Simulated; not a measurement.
In plane-wave PAW PBE, K3IO in the anti-perovskite structure (Pm-3m) relaxes to a = 5.375 Å. O has 6 nearest neighbours from 2.69 Å (octahedral); I has 12 nearest neighbours from 3.80 Å (cuboctahedral). Its formation energy from the elements is -1.24 eV/atom, with no fitted shifts.

It is gapped at this level: 1.04 eV (direct). The valence maximum lies at Γ and the conduction minimum at Γ. The electron mass is 0.32 mₑ (isotropic).

The bulk modulus is 18.5 GPa.

The workflow started from an entry of the Crystallography Open Database (COD). Whether it is the stable phase at ambient conditions was not checked. Symmetry was held in the PBE relaxation; its stability against distortions is not shown here. The references are the lowest solids computed at this level, not always the standard phases (solids in place of the gases). Scalar-relativistic: spin–orbit coupling is off unless named, which matters more the heavier the elements.

Potentials: the later of the program's two PAW sets.
